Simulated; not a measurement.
# LaP: reading a single point

```
CELL_PARAMETERS angstrom
0.00000 2.89400 2.89400
2.89400 0.00000 2.89400
2.89400 2.89400 0.00000
ATOMIC_POSITIONS crystal
La 0.00000 0.00000 0.00000
P 0.50000 0.50000 0.50000
```

The numbers come from plane-wave PAW DFT: r2SCAN, no spin polarisation, 500 eV, 10×10×10 Γ-centred k points, fermi-dirac occupations (width 0.1 eV). Nothing was relaxed.

Stress: The pressure is 14.3 GPa (compression positive), so with the atoms held at these fractions the cell would first expand.
Electronic structure: It is a metal, with about 0.081 states/eV a cell as the mean within 0.25 eV of the Fermi level, mostly P p (59 %), La d (24 %) and La f (12 %).
Formation energy: -1.67 eV an atom against the elements' usual phases (free molecules for gases, crystals otherwise, with no correction for O₂ or N₂), so it is bound against them; other compounds may still compete. Relaxing would lower it.
Contacts: La–P at 2.89 Å: least valence density 0.28 e/Å³ and ELF 0.26 there. These are pseudo-fields; inside the PAW spheres they differ from the all-electron ones.
Charges: Bader charges in e: La +1.62, P -1.62. In the mean La gives up most and P takes most.

Origin: a known structure type with other elements, at an estimated volume, so it need not be a known compound. Caveats: f levels without a U or exact exchange are poorly placed.

The run behind this (2 atoms in its input) took 19 s (wall time) on one thread (processor not recorded). The program was a development build.
